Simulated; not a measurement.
Each is relaxed and computed with plane-wave PAW r²SCAN. Which is the only one with a gap?
(A) GaAs, P4_2/mnm (Ga on 4g, As on 4f)
(B) Ga2BiAs, P-4m2 (Ga on 2g, Bi on 1a, As on 1c)
(C) InAs, rock salt
(D) RbCo2As2, I4/mmm (Rb on 2a, Co on 4d, As on 4e)

A, GaAs, P4_2/mnm (Ga on 4g, As on 4f). GaAs: gap 1.00 eV (indirect); Ga2BiAs: metal; RbCo2As2: metal; InAs: metal. Typed or built starts, not in the databases checked: GaAs, P4_2/mnm (Ga on 4g, As on 4f). Not the usual ambient phase: GaAs, P4_2/mnm (Ga on 4g, As on 4f); InAs, rock salt. Standing as an ambient phase not checked: Ga2BiAs, P-4m2 (Ga on 2g, Bi on 1a, As on 1c); RbCo2As2, I4/mmm (Rb on 2a, Co on 4d, As on 4e). All cells were relaxed under the symmetry of their starts (and spin orders); stability against distortions was not tested throughout. Rows with no word on spin ran without spin polarisation. Spin–orbit coupling is left out wherever it is not named.

Potentials: the later of the program's two PAW sets.
